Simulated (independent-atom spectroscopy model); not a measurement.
Calculated for a thin film: kinematic factor at the mean atomic weight, Rutherford cross section in the laboratory frame with L'Ecuyer screening, area = atoms × cross section. Energy loss, isotope splitting and nuclear resonances are left out, resolution is ideal, and atoms about as light as the ion give no peak. Conditions: 0.2 MeV ¹H ions, scattering angle 150°.

Question: Which composition gives this spectrum?

```
energy (keV)  relative intensity
       158.1                35.6
       181.7               100.0
       187.0                93.1
```

In this model the signal per atom, relative to the largest, is 0.0955 for the peak at 158.1, 0.537 for the peak at 181.7, 1.00 for the peak at 187.0.

A. K₂FeO₄
B. K₃FeO₂
C. KFeO₂
D. K₄Fe₂O₅

Answer: A. Assignments: 158.1 O, 181.7 K, 187.0 Fe. Intensity over signal per atom gives O 35.6/0.0955 ≈ 370, K 100.0/0.537 ≈ 190, Fe 93.1/1.00 ≈ 93, in the ratio 4 : 2 : 1.
